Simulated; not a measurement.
Phonons of a relaxed structure of W by density-functional perturbation theory (low response-accuracy setting, no LO–TO term) at Γ and zone-boundary points with q components 0 or ½ of the primitive reciprocal vectors. The numbers are results of r2SCAN (plane waves to 500 eV, PAW, scalar-relativistic), not measurements. Γ-centred k-mesh 16×16×16, Fermi–Dirac smearing 0.05 eV. The values are rounded to 5 cm⁻¹; in metals and narrow-gap cells they move by 10 % and more with mesh and smearing.

```xyz
1
Lattice="-1.5845 1.5845 1.5845 1.5845 -1.5845 1.5845 1.5845 1.5845 -1.5845" Properties=species:S:1:pos:R:3 pbc="T T T"
W      0.0000     0.0000     0.0000
```

Space group Im-3m (No. 229), bcc (W type).

```json
[
 {"q": "Γ", "wavenumbers (cm⁻¹; i marks imaginary)": "0 (×3)"},
 {"q": "N (½, 0, 0)", "wavenumbers (cm⁻¹; i marks imaginary)": "135, 155, 225"},
 {"q": "H (½, ½, ½)", "wavenumbers (cm⁻¹; i marks imaginary)": "185 (×3)"}
]
```

No instability shows at these points (nothing beyond 15i cm⁻¹, the threshold used here). Other wavevectors were not sampled, so this does not prove stability.

No spin polarisation in the result.
